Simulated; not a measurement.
Unnamed-code input:

Unnamed-code input:
```yaml
crystal:
  lattice:
    - [0.0, 2.83, 2.83]
    - [2.83, 0.0, 2.83]
    - [2.83, 2.83, 0.0]
  atoms:
    - { symbol: Ge, position: [0.5, 0.5, 0.5] }
    - { symbol: Ge, position: [0.75, 0.75, 0.75] }
kpoints:
  mp_grid: { grid: [7, 7, 7] }
basis: { xc_grid: 2 }
hamiltonian:
  xc: pbe
  dispersion: d3bj
  pseudopotentials: { kind: paw }
scf:
  occupations: { method: gaussian, width: 0.05 }
relax:
  f_tol: 0.02
  max_steps: 150
  cell: {}
output: { eigenvalues: true }
```

Output (shortened):

```
Relaxation: its limit of steps is 150 (relax.max_steps)
Pseudopotentials: kind: paw
Pseudopotential: Ge, paw, valence charge 14
Functional definition: PBE
Crystal: 2 atoms, lattice volume = 45.330 Å³
Basis set: ecut = 420 eV, 893 PW (Γ), exchange–correlation on 54×54×54 points (8 copies of the dense FFT grid, shifted against one another)
Bands: 18, of which v1, the nominal top of the filled ones, is band 14 counted from 1 (13 counted from 0)
Symmetry: 48 space group operations
Space group: Fd-3m (ITA 227), of the structure as read, at distance tolerance 3.6e-5 Å
k-points: 20 of 343
Initial wavefunctions: pseudopotential atomic-orbital guess
Eigensolver: davidson
Functional: x = pbe(κ = 0.804, μ = 0.2195149727645171), c = pbe(β = 0.06672455060314922)
SCF iter   1: F=—  HF=-8590.514606 eV  |F-HF|=—  |Δ(HF+E_count)|=         —  Δρ=1.07e-3  dr2=4.82e-4  ethr=1.77e-3  ⟨swp⟩=6.0  Hψ=1724  notcnv=0
all-band conjugate gradients solve this SCF's bands
preconditioner: auto → none
SCF iter   2: F=—  HF=-8590.514116 eV  |F-HF|=—  |Δ(HF+E_count)|=   4.90e-4  Δρ=7.63e-4  dr2=1.57e-4  ethr=1.72e-6  ⟨swp⟩=2.0  Hψ=768  notcnv=0
SCF iter   3: F=—  HF=-8590.514080 eV  |F-HF|=—  |Δ(HF+E_count)|=   3.63e-5  Δρ=3.20e-4  dr2=2.94e-5  ethr=5.62e-7  ⟨swp⟩=2.0  Hψ=641  notcnv=0
SCF iter   4: F=—  HF=-8590.514132 eV  |F-HF|=—  |Δ(HF+E_count)|=   5.20e-5  Δρ=8.29e-5  dr2=2.25e-6  ethr=1.05e-7  ⟨swp⟩=2.0  Hψ=641  notcnv=0
iter 5 did not close the SCF: its close was put off for the readings that it lacked (scf_convergence_deferred on its scf_iter line)
SCF iter   5: F=-8590.514131 eV  HF=-8590.514131 eV  |F-HF|=3.07e-8  |Δ(HF+E_count)|=   8.66e-7  Δρ=1.16e-5  dr2=3.40e-8  ethr=8.04e-9  ⟨swp⟩=2.0  Hψ=641  notcnv=0
SCF iter   6: F=-8590.514131 eV  HF=-8590.514131 eV  |F-HF|=7.64e-11  |Δ(HF+E_count)|=   1.51e-8  Δρ=5.00e-7  dr2=2.23e-10  ethr=1.21e-10  ⟨swp⟩=2.0  Hψ=1332  notcnv=0
SCF 1 converged in 6 iterations: F = -8590.514131 eV  dr2 = 2.23e-10
relax step   1: F+E_penalty+E_count = -8590.51413087 eV  Δ(F+E_penalty+E_count) = +0.000e0 eV  max|allowed force component| = 9.252e-18 eV/Å  Δτ_max = 0.0000 Å  P = +1.383 GPa  Ω = 45.330 Å³  (6 SCF iters, dr2 threshold 1.00e-7 eV, accepted)
density extrapolation: transplant  |δρ|_rms = 3.343e-2 e/Å³  SAD shift = 2.776e-2 e/Å³
Crystal: 2 atoms, lattice volume = 46.078 Å³
Initial density: handed on by an earlier stage of this run
Initial wavefunctions: those handed on with the density
iter 1 solved again at ethr=9.66e-7 eV; its pass at ethr=3.10e-3 eV (dr2=2.70e-4 eV) is discarded
SCF iter   1: F=—  HF=-8590.518012 eV  |F-HF|=—  |Δ(HF+E_count)|=         —  Δρ=7.52e-4  dr2=2.81e-4  ethr=9.66e-7  ⟨swp⟩=3.0  Hψ=2273  notcnv=0
preconditioner: auto → none
SCF iter   2: F=—  HF=-8590.518029 eV  |F-HF|=—  |Δ(HF+E_count)|=   1.66e-5  Δρ=3.59e-4  dr2=5.66e-5  ethr=9.66e-7  ⟨swp⟩=1.0  Hψ=360  notcnv=0
SCF iter   3: F=—  HF=-8590.518058 eV  |F-HF|=—  |Δ(HF+E_count)|=   2.88e-5  Δρ=6.30e-5  dr2=6.38e-7  ethr=2.02e-7  ⟨swp⟩=2.0  Hψ=441  notcnv=0
SCF iter   4: F=-8590.518058 eV  HF=-8590.518058 eV  |F-HF|=1.89e-8  |Δ(HF+E_count)|=   1.70e-7  Δρ=1.80e-5  dr2=1.02e-7  ethr=7.14e-10  ⟨swp⟩=5.0  Hψ=1617  notcnv=0
SCF 2 converged in 4 iterations: F = -8590.518058 eV  dr2 = 1.02e-7
relax step   2: F+E_penalty+E_count = -8590.51805769 eV  Δ(F+E_penalty+E_count) = -3.927e-3 eV  max|allowed force component| = 4.163e-17 eV/Å  Δτ_max = 0.0000 Å  P = +0.328 GPa  Ω = 46.078 Å³  energy of the carried Pulay correction = -1.219e-4 eV  (4 SCF iters, dr2 threshold 2.00e-7 eV, accepted)
density extrapolation: transplant  |δρ|_rms = 3.273e-2 e/Å³  SAD shift = 8.675e-3 e/Å³
Crystal: 2 atoms, lattice volume = 46.316 Å³
iter 1 solved again at ethr=1.34e-7 eV; its pass at ethr=3.10e-3 eV (dr2=3.75e-5 eV) is discarded
SCF iter   1: F=—  HF=-8590.518243 eV  |F-HF|=—  |Δ(HF+E_count)|=         —  Δρ=2.20e-4  dr2=2.62e-5  ethr=1.34e-7  ⟨swp⟩=2.0  Hψ=1968  notcnv=0
preconditioner: auto → none
SCF iter   2: F=—  HF=-8590.518255 eV  |F-HF|=—  |Δ(HF+E_count)|=   1.22e-5  Δρ=1.07e-4  dr2=5.46e-6  ethr=9.34e-8  ⟨swp⟩=1.0  Hψ=360  notcnv=0
SCF iter   3: F=-8590.518257 eV  HF=-8590.518257 eV  |F-HF|=4.89e-9  |Δ(HF+E_count)|=   2.25e-6  Δρ=1.64e-5  dr2=4.46e-8  ethr=7.14e-10  ⟨swp⟩=3.6  Hψ=1614  notcnv=0
SCF 3 converged in 3 iterations: F = -8590.518257 eV  dr2 = 4.46e-8
relax step   3: F+E_penalty+E_count = -8590.51825723 eV  Δ(F+E_penalty+E_count) = -1.995e-4 eV  max|allowed force component| = 5.667e-17 eV/Å  Δτ_max = 0.0000 Å  P = -0.007 GPa  Ω = 46.316 Å³  energy of the carried Pulay correction = -1.602e-4 eV  (3 SCF iters, dr2 threshold 2.00e-7 eV, accepted)
Crystal: 2 atoms, lattice volume = 46.316 Å³
Initial wavefunctions: pseudopotential atomic-orbital guess (no wavefunctions were taken with the density)
iter 1 solved again at ethr=3.01e-7 eV; its pass at ethr=3.10e-3 eV (dr2=8.42e-5 eV) is discarded
SCF iter   1: F=—  HF=-8590.505780 eV  |F-HF|=—  |Δ(HF+E_count)|=         —  Δρ=1.09e-3  dr2=2.05e-5  ethr=3.01e-7  ⟨swp⟩=2.5  Hψ=2485  notcnv=0
preconditioner: auto → none
SCF iter   2: F=—  HF=-8590.515075 eV  |F-HF|=—  |Δ(HF+E_count)|=   9.30e-3  Δρ=5.43e-4  dr2=3.71e-6  ethr=7.31e-8  ⟨swp⟩=2.0  Hψ=445  notcnv=0
SCF iter   3: F=—  HF=-8590.517631 eV  |F-HF|=—  |Δ(HF+E_count)|=   2.56e-3  Δρ=2.52e-4  dr2=1.49e-6  ethr=1.32e-8  ⟨swp⟩=2.7  Hψ=612  notcnv=0
SCF iter   4: F=—  HF=-8590.518409 eV  |F-HF|=—  |Δ(HF+E_count)|=   7.78e-4  Δρ=2.53e-5  dr2=8.79e-8  ethr=5.33e-9  ⟨swp⟩=3.0  Hψ=680  notcnv=0
SCF iter   5: F=—  HF=-8590.518413 eV  |F-HF|=—  |Δ(HF+E_count)|=   4.25e-6  Δρ=3.33e-6  dr2=4.09e-9  ethr=3.14e-10  ⟨swp⟩=2.0  Hψ=641  notcnv=0
SCF iter   6: F=—  HF=-8590.518413 eV  |F-HF|=—  |Δ(HF+E_count)|=   1.13e-8  Δρ=5.41e-7  dr2=2.19e-10  ethr=1.46e-11  ⟨swp⟩=2.0  Hψ=452  notcnv=0
SCF iter   7: F=—  HF=-8590.518413 eV  |F-HF|=—  |Δ(HF+E_count)|=  9.11e-10  Δρ=1.85e-7  dr2=3.11e-11  ethr=1.00e-12  ⟨swp⟩=2.0  Hψ=441  notcnv=0
SCF iter   8: F=-8590.518413 eV  HF=-8590.518413 eV  |F-HF|=1.82e-12  |Δ(HF+E_count)|=  5.82e-11  Δρ=1.16e-8  dr2=1.32e-13  ethr=1.00e-12  ⟨swp⟩=5.1  Hψ=1366  notcnv=0
SCF 4 converged in 8 iterations: F = -8590.518413 eV  dr2 = 1.32e-13
relax step   4: F+E_penalty+E_count = -8590.51841281 eV  Δ(F+E_penalty+E_count) = -1.556e-4 eV  max|allowed force component| = 1.480e-16 eV/Å  Δτ_max = 0.0000 Å  P = -0.005 GPa  Ω = 46.316 Å³  stress off target by 5.40e-3 GPa  SCF on the basis re-selected at this cell (its energy is not comparable with the rows above)  (8 SCF iters)
basis re-selected at this cell: Δ(F+E_penalty+E_count) = -1.556e-4 eV, ΔP = +0.002 GPa vs the last step
the relaxation is at rest under the 48 symmetry operations that the run kept from its start: a minimum is not shown …
SCF converged after 8 iterations
Free energy (F): -8590.518413 eV
Harris-Foulkes:  -8590.518413 eV  (|F-HF|=1.82e-12)
Internal energy: -8590.518188 eV  (E = F + TS)
E sigma→0 (E₀):  -8590.518300 eV
Entropy (-TS):   -0.000225 eV (-0.113 meV/atom)
Fermi energy:    8.299089 eV
--- Per-component energies (eV) ---
  E_band       = -305.403310
  E_kinetic    = 222.642751
  E_local      = -4973.655938  (includes V_loc(G=0)·N_el)
  E_nonlocal   = 836.942152
  E_hartree    = 2181.737222
  E_xc         = -150.995794
  E_vxc        = -129.023906  (∫ρ·V_xc dr)
  E_paw        = -4039.692296  (= ΣΔE_a)
  E_vpaw       = -625.783438  (= ΣTr[D̂ρ^β])
  E_aug_tail   = 0.000607  (compensation charges beyond the density's cutoff)
  E_ewald      = -2666.916152
  E_disp       = -0.580738  (pairwise vdW)
  E_smearing   = -0.000225  (= −TS)
  E_closure    =  0.000000  (closes the sum)
  Σ components = -8590.518413   (vs F -8590.518413, Δ=0.00e0)
  [band-id]    e_kinetic+e_local+e_nonlocal+2·e_hartree+e_vxc+e_vpaw+e_augmentation_tail = -305.403330   (vs E_band -305.403310, Δ=-1.97e-5)
--- Forces (eV/Å), atoms counted from 1 ---
  atom   1  Ge     0.00000000     0.00000000     0.00000000
  atom   2  Ge     0.00000000     0.00000000     0.00000000
  max |Σ_I F_I| component: 1.85e-17 eV/Å
--- Stress (GPa, compression-positive) ---
       -0.005397       0.000000       0.000000
        0.000000      -0.005397       0.000000
        0.000000       0.000000      -0.005397
  P = ⅓ Tr σ = -0.0054 GPa (-0.054 kbar)
  The stress holds the Pulay correction. Without it, at fixed plane waves, as pw.x and ABINIT print it: P = -0.0314 GPa
  The stress includes an estimate of the error left by incomplete SCF convergence (largest component 0.0000 GPa).
--- Band table (eV; the first three rows and the last of 20) ---
  k-point 0: bands = ["-16.4844", "-16.4844", "-16.4844", "-16.4506", "-16.4506", "-16.2508", "-16.2508", "-16.2508", "-16.2399", "-16.2399", "-4.3191", "8.1092", "8.2839", "8.2839", "8.2839", "10.8216", "10.8216", "10.8216"]
  k-point 1: bands = ["-16.4936", "-16.4936", "-16.4813", "-16.4374", "-16.4374", "-16.2649", "-16.2649", "-16.2544", "-16.2279", "-16.2279", "-4.0764", "5.5548", "7.8817", "7.8817", "9.2029", "11.3604", "11.3604", "11.9659"]
  k-point 2: bands = ["-16.5034", "-16.5034", "-16.4742", "-16.4200", "-16.4200", "-16.2788", "-16.2788", "-16.2626", "-16.2177", "-16.2177", "-3.3840", "2.9943", "7.2937", "7.2937", "8.7590", "11.9745", "11.9745", "14.4234"]
  k-point 19: bands = ["-16.5323", "-16.5238", "-16.4177", "-16.3734", "-16.3616", "-16.3392", "-16.3366", "-16.3011", "-16.1938", "-16.1860", "-0.9700", "0.0983", "4.1224", "5.1576", "10.8931", "13.0978", "13.6527", "13.7582"]
  band table: 18 of 18 bands, residual norms ≤ 1.0e-3 eV
--- Relaxed structure (3 steps of the walk, 3 accepted, 1 SCFs on fresh bases) ---
  F+E_penalty+E_count = -8590.51841281 eV   max|allowed force component| = 1.480e-16 eV/Å   (the final SCF, on the basis selected at the relaxed cell)
to start a new deck from the relaxed geometry:
  cell:  # Å, volume = 46.3156 Å³
    - [0.0, 2.8503566708539068, 2.8503566708539068]
    - [2.8503566708539068, 0.0, 2.8503566708539068]
    - [2.8503566708539068, 2.8503566708539068, 0.0]
  atoms:
    - { symbol: Ge, position: [0.5, 0.5, 0.5] }
    - { symbol: Ge, position: [0.75, 0.75, 0.75] }
```

Cost: around 4 core-seconds (rough) on shared cores.

The PBE+D3(BJ) relaxation kept the symmetry of its start. Scalar-relativistic: spin–orbit coupling is off unless named, which matters more the heavier the elements.

Potentials: the later of the program's two PAW sets.

The unnamed code is a plane-wave DFT program.
